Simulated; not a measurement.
Input file for the program:

Input:
```yaml
crystal:
  lattice:
    - [4.1584261496, 0.0, 0.0]
    - [-2.0792130748, 3.6013026853, 0.0]
    - [0.0, 0.0, 5.609613308]
  atoms:
    - { symbol: Te, position: [0.3333333333, 0.6666666667, 0.25] }
    - { symbol: Te, position: [0.6666666667, 0.3333333333, 0.75] }
    - { symbol: Pd, position: [0.0, 0.0, 0.0] }
    - { symbol: Pd, position: [0.0, 0.0, 0.5] }
kpoints:
  mp_grid: { grid: [11, 11, 8] }
basis: { xc_grid: 2 }
hamiltonian:
  xc: pbesol
  pseudopotentials: { kind: paw }
scf:
  occupations: { method: gaussian, width: 0.05 }
relax:
  f_tol: 0.002
  max_steps: 60
  cell: { stress_tol: 0.008 }
output: { eigenvalues: true }
```

Output (shortened):

```
Pseudopotential: Te, paw, valence charge 16
Pseudopotential: Pd, paw, valence charge 18
Functional definition: PBEsol
Crystal: 4 atoms, lattice volume = 84.008 Å³
Basis set: ecut = 420 eV, 1633 PW (Γ), exchange–correlation on 60×60×80 points (8 copies of the dense FFT grid, shifted against one another)
Bands: 41, of which v1, the nominal top of the filled ones, is band 34 counted from 1 (33 counted from 0)
Symmetry: 24 space group operations
Space group: P63/mmc (ITA 194), of the structure as read, at distance tolerance 4.4e-5 Å
k-points: 80 of 968
SCF iter   1: F=—  HF=-27617.856226 eV  |F-HF|=—  |Δ(HF+E_count)|=         —  Δρ=8.86e-3  dr2=7.33e-2  ethr=1.77e-3  ⟨swp⟩=6.8  Hψ=13360  notcnv=0  defer=35
preconditioner: auto → LDOS
SCF iter   2: F=—  HF=-27617.846276 eV  |F-HF|=—  |Δ(HF+E_count)|=   9.95e-3  Δρ=5.07e-3  dr2=1.48e-2  ethr=1.08e-4  ⟨swp⟩=2.1  Hψ=6827  notcnv=0  defer=178
SCF iter   3: F=—  HF=-27617.840680 eV  |F-HF|=—  |Δ(HF+E_count)|=   5.60e-3  Δρ=1.32e-3  dr2=1.86e-3  ethr=2.18e-5  ⟨swp⟩=2.0  Hψ=6180  notcnv=0  defer=178
SCF iter   4: F=—  HF=-27617.840339 eV  |F-HF|=—  |Δ(HF+E_count)|=   3.41e-4  Δρ=2.27e-4  dr2=6.51e-5  ethr=2.74e-6  ⟨swp⟩=2.0  Hψ=3793  notcnv=0  defer=178
SCF iter   5: F=—  HF=-27617.840334 eV  |F-HF|=—  |Δ(HF+E_count)|=   5.11e-6  Δρ=3.71e-5  dr2=1.81e-6  ethr=9.58e-8  ⟨swp⟩=2.0  Hψ=4014  notcnv=0  defer=178
SCF iter   6: F=-27617.840334 eV  HF=-27617.840334 eV  |F-HF|=1.76e-9  |Δ(HF+E_count)|=   4.04e-7  Δρ=5.97e-6  dr2=2.09e-8  ethr=1.47e-10  ⟨swp⟩=8.6  Hψ=17139  notcnv=0
SCF 1 converged in 6 iterations: F = -27617.840334 eV  dr2 = 2.09e-8
relax step   1: F+E_penalty+E_count = -27617.84033356 eV  Δ(F+E_penalty+E_count) = +0.000e0 eV  max|allowed force component| = 4.337e-18 eV/Å  Δτ_max = 0.0000 Å  P = +0.052 GPa  Ω = 84.008 Å³  (6 SCF iters, dr2 threshold 1.00e-7 eV, accepted)
Crystal: 4 atoms, lattice volume = 84.102 Å³
iter 1 solved again at ethr=2.55e-8 eV; its pass at ethr=3.10e-3 eV (dr2=1.73e-5 eV) is discarded
SCF iter   1: F=—  HF=-27617.840320 eV  |F-HF|=—  |Δ(HF+E_count)|=         —  Δρ=1.39e-4  dr2=1.19e-5  ethr=2.55e-8  ⟨swp⟩=3.0  Hψ=15512  notcnv=0
preconditioner: auto → LDOS
SCF iter   2: F=—  HF=-27617.840328 eV  |F-HF|=—  |Δ(HF+E_count)|=   7.87e-6  Δρ=4.57e-5  dr2=1.05e-6  ethr=1.75e-8  ⟨swp⟩=2.0  Hψ=4301  notcnv=0
SCF iter   3: F=—  HF=-27617.840327 eV  |F-HF|=—  |Δ(HF+E_count)|=   2.15e-7  Δρ=1.98e-5  dr2=3.01e-7  ethr=1.54e-9  ⟨swp⟩=2.0  Hψ=5995  notcnv=0
SCF iter   4: F=—  HF=-27617.840327 eV  |F-HF|=—  |Δ(HF+E_count)|=   6.42e-8  Δρ=6.94e-6  dr2=4.34e-8  ethr=4.43e-10  ⟨swp⟩=2.1  Hψ=3940  notcnv=0
SCF iter   5: F=-27617.840327 eV  HF=-27617.840327 eV  |F-HF|=1.40e-9  |Δ(HF+E_count)|=   8.34e-9  Δρ=1.30e-6  dr2=1.48e-9  ethr=6.34e-11  ⟨swp⟩=5.0  Hψ=11608  notcnv=0
SCF 2 converged in 5 iterations: F = -27617.840327 eV  dr2 = 1.48e-9
relax step   2: F+E_penalty+E_count = -27617.84032739 eV  Δ(F+E_penalty+E_count) = +6.170e-6 eV  max|allowed force component| = 3.903e-18 eV/Å  Δτ_max = 0.0000 Å  P = -0.076 GPa  Ω = 84.102 Å³  energy of the carried Pulay correction = -2.482e-5 eV  (5 SCF …
Crystal: 4 atoms, lattice volume = 84.047 Å³
iter 1 solved again at ethr=7.54e-9 eV; its pass at ethr=3.10e-3 eV (dr2=5.13e-6 eV) is discarded
SCF iter   1: F=—  HF=-27617.840349 eV  |F-HF|=—  |Δ(HF+E_count)|=         —  Δρ=7.08e-5  dr2=6.33e-6  ethr=7.54e-9  ⟨swp⟩=2.9  Hψ=14556  notcnv=0
preconditioner: auto → LDOS
SCF iter   2: F=—  HF=-27617.840357 eV  |F-HF|=—  |Δ(HF+E_count)|=   8.47e-6  Δρ=2.39e-5  dr2=3.04e-7  ethr=7.54e-9  ⟨swp⟩=2.0  Hψ=4243  notcnv=0
SCF iter   3: F=—  HF=-27617.840357 eV  |F-HF|=—  |Δ(HF+E_count)|=   4.76e-8  Δρ=1.71e-5  dr2=2.38e-7  ethr=3.32e-11  ⟨swp⟩=6.4  Hψ=15311  notcnv=0
SCF iter   4: F=-27617.840357 eV  HF=-27617.840357 eV  |F-HF|=2.34e-9  |Δ(HF+E_count)|=   5.31e-8  Δρ=1.96e-6  dr2=3.57e-9  ethr=3.32e-11  ⟨swp⟩=3.3  Hψ=13082  notcnv=0
SCF 3 converged in 4 iterations: F = -27617.840357 eV  dr2 = 3.57e-9
relax step   3: F+E_penalty+E_count = -27617.84035725 eV  Δ(F+E_penalty+E_count) = -2.986e-5 eV  max|allowed force component| = 6.288e-18 eV/Å  Δτ_max = 0.0000 Å  P = +0.001 GPa  Ω = 84.047 Å³  energy of the carried Pulay correction = -9.652e-6 eV  (4 SCF …
Crystal: 4 atoms, lattice volume = 84.047 Å³
iter 1 solved again at ethr=2.00e-8 eV; its pass at ethr=3.10e-3 eV (dr2=1.36e-5 eV) is discarded
SCF iter   1: F=—  HF=-27617.840354 eV  |F-HF|=—  |Δ(HF+E_count)|=         —  Δρ=2.35e-6  dr2=4.09e-9  ethr=2.00e-8  ⟨swp⟩=4.1  Hψ=23841  notcnv=0
preconditioner: auto → LDOS
SCF iter   2: F=—  HF=-27617.840367 eV  |F-HF|=—  |Δ(HF+E_count)|=   1.28e-5  Δρ=8.92e-7  dr2=6.95e-10  ethr=6.01e-12  ⟨swp⟩=2.7  Hψ=6632  notcnv=0
SCF iter   3: F=—  HF=-27617.840367 eV  |F-HF|=—  |Δ(HF+E_count)|=  6.55e-11  Δρ=4.72e-7  dr2=1.31e-10  ethr=1.02e-12  ⟨swp⟩=2.0  Hψ=5830  notcnv=0
SCF iter   4: F=—  HF=-27617.840367 eV  |F-HF|=—  |Δ(HF+E_count)|=  5.09e-11  Δρ=8.96e-8  dr2=6.67e-12  ethr=1.00e-12  ⟨swp⟩=2.4  Hψ=5819  notcnv=0
SCF iter   5: F=-27617.840367 eV  HF=-27617.840367 eV  |F-HF|=0.00e0  |Δ(HF+E_count)|=  7.28e-12  Δρ=1.72e-8  dr2=2.32e-13  ethr=1.00e-12  ⟨swp⟩=5.9  Hψ=12592  notcnv=0
SCF 4 converged in 5 iterations: F = -27617.840367 eV  dr2 = 2.32e-13
relax step   4: F+E_penalty+E_count = -27617.84036714 eV  Δ(F+E_penalty+E_count) = -9.890e-6 eV  max|allowed force component| = 7.734e-18 eV/Å  Δτ_max = 0.0000 Å  P = +0.000 GPa  Ω = 84.047 Å³  stress off target by 8.56e-4 GPa  SCF on the basis re-selected at …
basis re-selected at this cell: Δ(F+E_penalty+E_count) = -9.890e-6 eV, ΔP =  0.000 GPa vs the last step
the relaxation is at rest under the 24 symmetry operations that the run kept from its start: a minimum is not shown …
SCF converged after 5 iterations
Stability not checked: this state was not tested for a lower state beside it, because too few of the mixer's solves of this state at the end of the SCF gave a …
Free energy (F): -27617.840367 eV
Harris-Foulkes:  -27617.840367 eV  (|F-HF|=0.00e0)
Internal energy: -27617.836421 eV  (E = F + TS)
E sigma→0 (E₀):  -27617.838394 eV
Entropy (-TS):   -0.003946 eV (-0.986 meV/atom)
Fermi energy:    14.976875 eV
--- Per-component energies (eV) ---
  E_band       = -818.197068
  E_kinetic    = 1393.962379
  E_local      = -6506.536804  (includes V_loc(G=0)·N_el)
  E_nonlocal   = -175.458093
  E_hartree    = 3263.058420
  E_xc         = -583.977173
  E_vxc        = -633.235301  (∫ρ·V_xc dr)
  E_paw        = -16541.419476  (= ΣΔE_a)
  E_vpaw       = -1423.046175  (= ΣTr[D̂ρ^β])
  E_aug_tail   = 0.000052  (compensation charges beyond the density's cutoff)
  E_ewald      = -8468.820405
  E_core_change = 1.354679  (= ΣΔE_core)
  E_smearing   = -0.003946  (= −TS)
  E_closure    = 0.000000  (closes the sum)
  Σ components = -27617.840367   (vs F -27617.840367, Δ=0.00e0)
  [band-id]    e_kinetic+e_local+e_nonlocal+2·e_hartree+e_vxc+e_vpaw+e_augmentation_tail = -818.197101   (vs E_band -818.197068, Δ=-3.27e-5)
--- Forces (eV/Å), atoms counted from 1 ---
  atom   1  Te     0.00000000     0.00000000     0.00000000
  atom   2  Te     0.00000000     0.00000000     0.00000000
  atom   3  Pd     0.00000000     0.00000000     0.00000000
  atom   4  Pd     0.00000000     0.00000000     0.00000000
  max |Σ_I F_I| component: 1.73e-18 eV/Å
--- Stress (GPa, compression-positive) ---
        0.000856       0.000000       0.000000
        0.000000       0.000856       0.000000
        0.000000       0.000000      -0.000317
  P = ⅓ Tr σ = 0.0005 GPa (0.005 kbar)
--- Band table (eV; the first three rows and the last of 80) ---
  k-point 0: bands = ["-69.6358", "-69.6215", "-35.4734", "-35.4301", "-35.4301", "-35.4124", "-35.4124", "-35.2921", "-22.5323", "-22.5323", "-22.5257", "-22.5251", "-22.5251", "-22.5250", "-22.5230", "-22.5230", "-22.5199", "-22.5199", "1.4007", "3.8655", …
  k-point 1: bands = ["-69.6353", "-69.6221", "-35.4665", "-35.4294", "-35.4294", "-35.4131", "-35.4131", "-35.2990", "-22.5319", "-22.5319", "-22.5257", "-22.5252", "-22.5252", "-22.5251", "-22.5229", "-22.5229", "-22.5202", "-22.5202", "1.4629", "3.7004", …
  k-point 2: bands = ["-69.6337", "-69.6236", "-35.4470", "-35.4275", "-35.4275", "-35.4150", "-35.4150", "-35.3188", "-22.5309", "-22.5309", "-22.5256", "-22.5256", "-22.5256", "-22.5251", "-22.5228", "-22.5228", "-22.5209", "-22.5209", "1.6473", "3.2978", …
  k-point 79: bands = ["-69.6286", "-69.6286", "-35.4228", "-35.4228", "-35.4223", "-35.4223", "-35.3830", "-35.3830", "-22.5295", "-22.5295", "-22.5269", "-22.5269", "-22.5231", "-22.5231", "-22.5223", "-22.5223", "-22.5207", "-22.5207", "3.1792", "3.1792", …
--- Relaxed structure (3 steps of the walk, 3 accepted, 1 SCFs on fresh bases) ---
  F+E_penalty+E_count = -27617.84036714 eV   max|allowed force component| = 7.734e-18 eV/Å   (the final SCF, on the basis selected at the relaxed cell)
  cell:  # Å, volume = 84.0469 Å³
    - [4.157245636456867, 0.0, 0.0]
    - [-2.0786228182284336, 3.600280330943654, 0.0]
    - [0.0, 0.0, 5.615386653259698]
  atoms:
    - { symbol: Te, position: [0.33333333333333337, 0.6666666666666669, 0.25] }
    - { symbol: Te, position: [0.6666666666666667, 0.33333333333333337, 0.75] }
    - { symbol: Pd, position: [0.0, 0.0, 0.0] }
    - { symbol: Pd, position: [0.0, 0.0, 0.5] }
```

Cost: around 60 core-seconds (rough) on shared cores.

Space group P6_3/mmc (NiAs type). The first step of the workflow began from a Materials Project structure, measured or hypothetical; the Crystallography Open Database files this formula in space group No. 194, but the cells were not matched. Whether it is the stable phase at ambient conditions was not checked. The cell was relaxed with PBEsol under the symmetry of its start; whether a distortion lowers the energy is not shown. No spin polarisation was allowed. Scalar-relativistic: spin–orbit coupling is off unless named, which matters more the heavier the elements.

Potentials: the later of the program's two PAW sets.

The program is a plane-wave DFT code.
